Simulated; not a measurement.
## Calculated with an electronic-structure code: CdPd, settings compared

input.yaml:

```yaml
crystal:
  lattice:
    - [4.579933, 0.0, 0.0]
    - [0.0, 4.579933, 0.0]
    - [0.0, 0.0, 3.737672]
  atoms:
    - { symbol: Cd, position: [0.0, 0.5, 0.5] }
    - { symbol: Cd, position: [0.5, 0.0, 0.5] }
    - { symbol: Pd, position: [0.0, 0.0, 0.0] }
    - { symbol: Pd, position: [0.5, 0.5, 0.0] }
  symmetry: { tolerance: 0.0003 }
kpoints:
  mp_grid: { grid: [4, 4, 5], shift: [0, 0, 0] }
magnetization:
  spin_polarized: false
scf:
  occupations: { method: cold, width: 0.061 }
hamiltonian:
  pseudopotentials: { kind: paw }
  xc: r2scan
basis:
  ecutwfc: 500
output:
  forces: true
  stress: true
  eigenvalues: true
```

Run with:

```bash
dft run input.yaml --threads 1 --pin off --max-ram 2560MiB --backend cpu --events-out ev --progress --plain --runs-dir out
```

Origin of the cell: a known structure type with other elements, at an estimated volume, so it need not be a known compound.

Output of this run (shortened):

```
Pseudopotentials: kind: paw
Pseudopotential: Cd, paw, valence charge 20, recommended cutoff 500 eV (meta_gga), Cd.paw
Pseudopotential: Pd, paw, valence charge 18, recommended cutoff 500 eV (meta_gga), Pd.paw
Functional definition: r2SCAN
  exchange = r2scan_x(k0 = k0, k1 = k1, a1 = a1)
  correlation = r2scan_c
Crystal: 4 atoms, lattice volume = 78.401 Å³
Basis set: ecut = 500 eV, 1985 PW (Γ), exchange–correlation on 144×144×120 points (64 copies of the dense FFT grid, shifted against one another)
Bands: 46, of which v1, the nominal top of the filled ones, is band 38 counted from 1 (37 counted from 0)
Symmetry: 32 space group operations
Space group: P4/mmm (ITA 123), of the structure as read, at distance tolerance 1.3e-3 Å
[… 7 lines left out …]
Initial density: superposition of atomic densities (neutral atoms: chi_scale 0, normalization atom), corrected by the library's trained network
Functional: x = r2scan, c = r2scan; τ floored in thin density (d = 2e-4 eV/Å³)
SCF iter   1: F=—  HF=-30509.245797 eV  Δρ=1.26e-2  dr2=1.05e-1  dr2_τ=2.69e-2  defer=5
SCF iter   2: F=—  HF=-30509.267362 eV  S|Δr|=    0.00e0  Δρ=6.71e-3  dr2=1.46e-2  dr2_τ=3.35e-3  defer=44
SCF iter   3: F=—  HF=-30509.266833 eV  S|Δr|=    0.00e0  Δρ=3.11e-3  dr2=4.60e-3  dr2_τ=4.20e-4  defer=44
SCF iter   4: F=—  HF=-30509.266317 eV  S|Δr|=    0.00e0  Δρ=5.88e-4  dr2=3.12e-4  dr2_τ=1.02e-5  defer=44
SCF iter   5: F=—  HF=-30509.266345 eV  S|Δr|=    0.00e0  Δρ=2.12e-4  dr2=2.35e-5  dr2_τ=1.69e-6  defer=44
SCF iter   6: F=—  HF=-30509.266383 eV  S|Δr|=    0.00e0  Δρ=7.28e-5  dr2=3.10e-6  dr2_τ=2.01e-7  defer=44
SCF iter   7: F=—  HF=-30509.266386 eV  S|Δr|=    0.00e0  Δρ=1.37e-5  dr2=1.38e-7  dr2_τ=8.07e-9  defer=44
SCF iter   8: F=-30509.266386 eV  HF=-30509.266386 eV  S|Δr|=    0.00e0  Δρ=7.62e-6  dr2=4.22e-8  dr2_τ=1.15e-9
SCF 1 converged in 8 iterations: F = -30509.266386 eV  dr2 = 4.22e-8
SCF converged after 8 iterations
Stability not checked: this state was not tested for a lower state beside it, because cold or Methfessel-Paxton smearing, or corrected tetrahedra, fill the levels in a way that the test cannot read (fill_not_monotonic; […]
Free energy (F): -30509.266386 eV
Harris-Foulkes:  -30509.266386 eV  (|F-HF|=1.56e-9)
Internal energy: -30509.267811 eV  (E = F + TS)
E sigma→0 (E₀):  -30509.266861 eV
Entropy (-TS):   0.001426 eV (0.356 meV/atom)
Fermi energy:    14.607366 eV
--- Per-component energies (eV) ---
  E_band       = -1275.997754
  E_kinetic    = 2038.091237
  E_local      = -9854.479366  (includes V_loc(G=0)·N_el)
  E_nonlocal   = 504.177202
  E_hartree    = 4369.176057
  E_xc         = -654.927955
  E_vxc        = -953.762008  (∫ρ·V_xc dr)
  E_paw        = -15756.066634  (= ΣΔE_a)
  E_vpaw       = -1817.492612  (= ΣTr[D̂ρ^β])
  E_aug_tail   = 0.000229  (compensation charges beyond the density's cutoff)
  E_vtau       = 69.103514  (kinetic-family band-sum trace: ∫τ·v_τ [+ j·A + Jᵃ·Aᵃ] dr)
  E_ewald      = -11153.204867
  E_core_change = -2.033715  (= ΣΔE_core)
  E_smearing   = 0.001426  (= −TS)
  Σ components = -30509.266386   (vs F -30509.266386, Δ=0.00e0)
--- Forces (eV/Å), atoms counted from 1 ---
  atom   1  Cd     0.000000     0.000000     0.000000
  atom   2  Cd     0.000000    -0.000000     0.000000
  atom   3  Pd     0.000000     0.000000     0.000000
  atom   4  Pd     0.000000     0.000000     0.000000
  max |Σ_I F_I| component: 0.0 eV/Å
--- Stress (GPa, compression-positive) ---
      -13.449871      -0.000000       0.000000
       -0.000000     -13.449871       0.000000
        0.000000       0.000000     -11.077180
  P = ⅓ Tr σ = -12.6590 GPa (-126.590 kbar)
```

The same input was run again with these changes:

1. `hamiltonian.xc` r2scan → rpbe; `basis.ecutwfc` 500 → "33.1 Ry"
2. `kpoints.mp_grid.shift` [0, 0, 0] → [0.5, 0.5, 0.5]
3. `crystal.lattice` scaled; `scf.max_iter` default → 80

```tsv
run	end	SCF iterations	P (GPa)	max force component (eV/Å)	moment (μB)	ΔE(σ→0) (meV/atom)
base	converged	8	-12.66	0.000	–	0
1	converged	6	-6.23	0.000	–	–
2	converged	8	-12.34	0.000	–	17.70
3	converged	9	-0.19	0.000	–	–
```

Energies are compared only where functional, datasets, charge and starting cell are the same.

Not properties of the system: run 3 (a lattice typed in bohr).

Caveats of the base run: the k mesh is coarse if the cell is a metal.


The base run ran for 16 s on 1 thread of Arm Neoverse N1, with other jobs on the host, peak memory 0.53 GiB, from the program's own first density.
